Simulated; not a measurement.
With PBE in a plane-wave PAW code, TaS$_{2}$ in the trigonal phase (R3m; Ta on 3a, S on 3a, S on 3a) relaxes to a = 3.341 Å, c = 20.963 Å. Ta has 6 nearest neighbours from 2.48 Å (trigonal prismatic); S on 3a has 3 nearest neighbours from 2.48 Å (trigonal pyramidal); S on 3a has 3 nearest neighbours from 2.48 Å (trigonal pyramidal). Its formation energy from the elements is -1.06 eV/atom, with no fitted shifts.

Electronic character: metallic (no gap).

The first step of the workflow began from a Materials Project structure, measured or hypothetical; the Crystallography Open Database copy checked does not list it. It is not the phase usual at ambient conditions (space group No. 164). Symmetry was held in the PBE relaxation; whether a distortion lowers the energy is not shown. No spin polarisation was allowed. A crystal of weakly bound layers computed without a dispersion correction: the cell and the soft elastic constants depend strongly on that. With an odd number of electrons in the cell and no spin polarisation, the count alone makes it a metal. The references are the lowest solids computed at this level, not always the standard phases. Scalar-relativistic: spin–orbit coupling is off unless named, which matters more the heavier the elements.

Potentials: the later of the program's two PAW sets.
